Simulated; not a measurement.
A run. Input:

Input:
```yaml
crystal:
  lattice:
    - [-2.0259931752, -5.9779859817, 0.0]
    - [-4.0567873096, 0.0, 0.0]
    - [-2.0274996051, -2.0653092516, -5.6113011368]
  atoms:
    - { symbol: Al, position: [0.5, 0.5, 0.5] }
    - { symbol: Al, position: [0.5401211539, 0.1553199396, 0.1492320669] }
    - { symbol: Al, position: [0.4598788461, 0.8446800604, 0.8507679331] }
    - { symbol: Al, position: [0.0053002011, 0.3776630222, 0.2394855365] }
    - { symbol: Al, position: [0.9946997989, 0.6223369778, 0.7605144635] }
    - { symbol: Cu, position: [0.0, 0.0, 0.0] }
    - { symbol: Cu, position: [0.760714961, 0.2580327593, 0.723141415] }
    - { symbol: Cu, position: [0.239285039, 0.7419672407, 0.276858585] }
    - { symbol: Cu, position: [0.2274608475, 0.1093631031, 0.5537293629] }
    - { symbol: Cu, position: [0.7725391525, 0.8906368969, 0.4462706371] }
kpoints:
  mp_grid: { grid: [7, 11, 7] }
  band_path:
    path:
      - [[0.0, 0.0, 0.0], [0.5, 0.0, 0.0]]  # Γ-X
      - [[0.0, 0.5, 0.0], [0.0, 0.0, 0.0], [0.0, 0.0, 0.5]]  # Y-Γ-Z
      - [[0.5, 0.5, 0.5], [0.0, 0.0, 0.0], [0.0, 0.5, 0.5]]  # R-Γ-T
      - [[0.5, 0.0, 0.5], [0.0, 0.0, 0.0], [0.5, 0.5, 0.0]]  # U-Γ-V
    npoints: 16
basis: { xc_grid: 2 }
hamiltonian:
  xc: pbesol
  pseudopotentials: { kind: paw }
scf:
  n_extra_bands: 20
  convergence: { dr2_threshold: 0.0000000001 }
  occupations: { method: gaussian, width: 0.1 }
checkpoint: { write: metal.run }
output:
  forces: true
  stress: true
  eigenvalues: true
  cutoff_correction: 700 eV
  dos:
    e_range: [-15.0, 12.0]
    de: 0.05
    nscf_kmesh: { grid: [11, 17, 11] }
    projected: { site_lists: { cell: [Al, Cu] } }
```

Output (shortened):

```
Pseudopotential: Al, paw, valence charge 3
Pseudopotential: Cu, paw, valence charge 19
Functional definition: PBEsol
Crystal: 10 atoms, lattice volume = 136.082 Å³
Basis set: ecut = 420 eV, 2681 PW (Γ), exchange–correlation on 90×60×90 points (8 copies of the dense FFT grid, shifted against one another)
Bands: 75, of which v1, the nominal top of the filled ones, is band 55 counted from 1 (54 counted from 0)
Symmetry: 2 space group operations
Space group: P-1 (ITA 2), of the structure as read, at distance tolerance 5.1e-5 Å
k-points: 270 of 539
SCF iter   1: F=—  HF=-35568.951098 eV  |F-HF|=—  |Δ(HF+E_count)|=         —  Δρ=1.09e-2  dr2=8.79e-2  ethr=1.77e-3  ⟨swp⟩=5.3  Hψ=78932  notcnv=0  defer=1535
preconditioner: auto → Kerker (q_TF=auto, 2.633 Å⁻¹)
SCF iter   2: F=—  HF=-35568.931859 eV  |F-HF|=—  |Δ(HF+E_count)|=   1.92e-2  Δρ=1.43e-3  dr2=3.18e-3  ethr=7.99e-5  ⟨swp⟩=2.0  Hψ=33185  notcnv=0  defer=2995
SCF iter   3: F=—  HF=-35568.930953 eV  |F-HF|=—  |Δ(HF+E_count)|=   9.07e-4  Δρ=1.31e-3  dr2=2.29e-3  ethr=2.89e-6  ⟨swp⟩=2.3  Hψ=24324  notcnv=0  defer=2995
SCF iter   4: F=—  HF=-35568.930444 eV  |F-HF|=—  |Δ(HF+E_count)|=   5.09e-4  Δρ=3.17e-4  dr2=2.67e-4  ethr=2.08e-6  ⟨swp⟩=2.3  Hψ=25209  notcnv=0  defer=2995
SCF iter   5: F=—  HF=-35568.930386 eV  |F-HF|=—  |Δ(HF+E_count)|=   5.73e-5  Δρ=8.82e-5  dr2=2.10e-5  ethr=2.42e-7  ⟨swp⟩=2.1  Hψ=22662  notcnv=0  defer=2995
SCF iter   6: F=—  HF=-35568.930388 eV  |F-HF|=—  |Δ(HF+E_count)|=   1.92e-6  Δρ=4.59e-5  dr2=3.27e-6  ethr=1.91e-8  ⟨swp⟩=2.1  Hψ=25631  notcnv=0  defer=2995
SCF iter   7: F=—  HF=-35568.930391 eV  |F-HF|=—  |Δ(HF+E_count)|=   2.89e-6  Δρ=4.09e-5  dr2=1.71e-6  ethr=2.97e-9  ⟨swp⟩=2.0  Hψ=25242  notcnv=0  defer=2995
SCF iter   8: F=—  HF=-35568.930391 eV  |F-HF|=—  |Δ(HF+E_count)|=   4.25e-7  Δρ=7.97e-6  dr2=1.42e-7  ethr=1.56e-9  ⟨swp⟩=2.0  Hψ=24952  notcnv=0  defer=2995
SCF iter  12: F=-35568.930391 eV  HF=-35568.930391 eV  |F-HF|=1.46e-11  |Δ(HF+E_count)|=  4.37e-11  Δρ=9.44e-8  dr2=9.37e-12  ethr=1.00e-12  ⟨swp⟩=4.0  Hψ=56454  notcnv=0
SCF 1 converged in 12 iterations: F = -35568.930391 eV  dr2 = 9.37e-12
NSCF: frozen V_eff on 116 k-points
NSCF: frozen V_eff on 1029 k-points
SCF converged after 12 iterations
Free energy (F): -35568.930391 eV
Harris-Foulkes:  -35568.930391 eV  (|F-HF|=1.46e-11)
Internal energy: -35568.920397 eV  (E = F + TS)
E sigma→0 (E₀):  -35568.925394 eV
Entropy (-TS):   -0.009994 eV (-0.999 meV/atom)
Estimated correction to a cutoff of 700 eV: -0.014922 eV
Fermi energy:    12.398611 eV
--- Per-component energies (eV) ---
  E_band       = -2207.417098
  E_kinetic    = 1621.535663
  E_local      = -28157.187376  (includes V_loc(G=0)·N_el)
  E_nonlocal   = 1988.736770
  E_hartree    = 12653.219020
  E_xc         = -649.113551
  E_vxc        = -732.051664  (∫ρ·V_xc dr)
  E_paw        = -10388.648262  (= ΣΔE_a)
  E_vpaw       = -2234.889932  (= ΣTr[D̂ρ^β])
  E_aug_tail   = 0.001253  (compensation charges beyond the density's cutoff)
  E_ewald      = -12638.590620
  E_core_change = 1.126706  (= ΣΔE_core)
  E_smearing   = -0.009994  (= −TS)
  E_closure    =  0.000000  (closes the sum)
  Σ components = -35568.930391   (vs F -35568.930391, Δ=0.00e0)
  [band-id]    e_kinetic+e_local+e_nonlocal+2·e_hartree+e_vxc+e_vpaw+e_augmentation_tail = -2207.417245   (vs E_band -2207.417098, Δ=-1.47e-4)
--- Forces (eV/Å), atoms counted from 1 ---
  atom   1  Al     0.00000000     0.00000000     0.00000000
  atom   2  Al     0.00077745    -0.00285217    -0.00105052
  atom   3  Al    -0.00077745     0.00285217     0.00105052
  atom   4  Al     0.00096898    -0.00102948     0.00460151
  atom   5  Al    -0.00096898     0.00102948    -0.00460151
  atom   6  Cu     0.00000000     0.00000000     0.00000000
  atom   7  Cu    -0.00069778    -0.00494404     0.00029496
  atom   8  Cu     0.00069778     0.00494404    -0.00029496
  atom   9  Cu    -0.00090912     0.00100758    -0.00078796
  atom  10  Cu     0.00090912    -0.00100758     0.00078796
  max |Σ_I F_I| component: 0.00e0 eV/Å
--- Stress (GPa, compression-positive) ---
        0.086189       0.031600      -0.027042
        0.031600       0.085602      -0.016980
       -0.027042      -0.016980      -0.177596
  P = ⅓ Tr σ = -0.0019 GPa (-0.019 kbar)
--- Band table (eV; the first three rows and the last of 270) ---
  k-point 0: bands = ["-101.1821", "-101.1820", "-101.0990", "-101.0989", "-101.0297", "-58.7261", "-58.7243", "-58.6868", "-58.6859", "-58.6708", "-58.6702", "-58.6358", "-58.6347", "-58.6124", "-58.6086", "-58.5940", "-58.5898", "-58.5890", "-58.5215", …
  k-point 1: bands = ["-101.1821", "-101.1820", "-101.0990", "-101.0989", "-101.0297", "-58.7263", "-58.7242", "-58.6869", "-58.6859", "-58.6708", "-58.6701", "-58.6357", "-58.6347", "-58.6125", "-58.6085", "-58.5940", "-58.5899", "-58.5889", "-58.5215", …
  k-point 2: bands = ["-101.1821", "-101.1820", "-101.0990", "-101.0989", "-101.0297", "-58.7266", "-58.7239", "-58.6869", "-58.6859", "-58.6708", "-58.6701", "-58.6357", "-58.6347", "-58.6125", "-58.6083", "-58.5940", "-58.5900", "-58.5888", "-58.5217", …
  k-point 269: bands = ["-101.1821", "-101.1820", "-101.0990", "-101.0989", "-101.0297", "-58.7263", "-58.7243", "-58.6867", "-58.6858", "-58.6707", "-58.6703", "-58.6357", "-58.6349", "-58.6128", "-58.6080", "-58.5940", "-58.5908", "-58.5881", "-58.5215", …
```

Cost: about 13 core-minutes (a rough figure) on shared cores.

Space group C2/m. The workflow started from a Materials Project entry (that database holds measured and hypothetical structures alike); the Crystallography Open Database files this formula in space group No. 12, but the cells were not matched. Whether it is the stable phase at ambient conditions was not checked. The cell keeps a stress of up to 0.2 GPa. The cell was relaxed with PBEsol under the symmetry of its start; whether a distortion lowers the energy is not shown. No spin polarisation was allowed. Point labels and valley counts follow the cell and symmetry of the run, lower than the named group.

Potentials: the later of the program's two PAW sets.

The program is a plane-wave DFT code.
